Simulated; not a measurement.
Relaxed-ion elastic tensor of C in space group Ibam (No. 72; C on 8j, C on 4a) in GPa (Voigt order), plane-wave PAW PBEsol; density 3.53 g/cm³, 5.66 Å³ per atom.

```
 908   114  11.3   0.0   0.0   0.0
 114  1030  30.2   0.0   0.0   0.0
11.3  30.2  1310   0.0   0.0   0.0
 0.0   0.0   0.0   493   0.0   0.0
 0.0   0.0   0.0   0.0   330   0.0
 0.0   0.0   0.0   0.0   0.0   422
```

Task: Is the crystal mechanically stable?

Result: Yes: the smallest eigenvalue of C is 330 GPa.

Task: Work out the Voigt, Reuss and Hill averages.

Result: K_V = 395, K_R = 390, K_H = 393; G_V = 455, G_R = 437, G_H = 446 GPa.

Task: Give Young's modulus, Poisson's ratio, Pugh's ratio and the universal anisotropy index.

Result: E = 9KG/(3K + G) = 971 GPa; ν = 0.09; K/G = 0.88 (brittle by the Pugh limit of 1.75); A_U = 5G_V/G_R + K_V/K_R − 6 = 0.23.

Task: Estimate the sound speeds and the Debye temperature.

Result: v_l = √((K + 4G/3)/ρ) = 16700 m/s, v_t = √(G/ρ) = 11200 m/s, mean 12300 m/s; Θ = (h/k)(3n/4πV)^(1/3) v_m = 2050 K.

Task: How much does each axis shrink under pressure?

Result: Linear compressibilities β_i = Σ_j S_ij (j = 1 to 3): x 0.99, y 0.84, z 0.73 per TPa.

The start of the workflow was typed in or built on a structure type; neither database checked (COD, Materials Project) lists it. It is not the phase usual at ambient conditions (space group No. 194, 227). Symmetry was held in the PBEsol relaxation; whether a distortion lowers the energy is not shown. The volume moved by 18 % from the start of the relaxation.

Potentials: the earlier of the program's two PAW sets. The files were generated under PBE; for other functionals the program regenerates the frozen cores, and for LDA and PBEsol the local potential too.
